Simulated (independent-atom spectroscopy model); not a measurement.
## LiMg₁₇Al₁₁: electron-excited X-ray lines

Material: LiMg₁₇Al₁₁, density 2.037 g/cm³ (from a DFT-relaxed cell). Calculated thin-foil intensities (RBEB ionisation, xraylib yields and rates) for an ideal detector. Only a fixed set of main lines is modelled (Kα, Kβ; from Sc Lℓ, Lη, Lα, Lβ1-4,6,15, Lγ1-3; from Gd Mα and Mβ, which are rough), and Siegbahn partners within 80 eV are merged at their weighted mean. Lines under 0.5 % are left out.

Conditions: 200 keV beam, spectrum up to 40 keV.

| energy (keV) | assignment | relative intensity |
| --- | --- | --- |
| 1.254 | Mg Kα1,2 | 100.0 |
| 1.487 | Al Kα1,2 | 68.8 |
| 1.554 | Al Kβ1,3 | 0.91 |

Task: How do the shares of the listed intensity compare with the atomic fractions?

Result: Mg: 58.9 % of the intensity, 58.6 % of the atoms; Al: 41.1 % of the intensity, 37.9 % of the atoms. Ionisation cross sections and fluorescence yields differ from line to line. No peak is listed for Li (not excited, outside the range or under the cut).
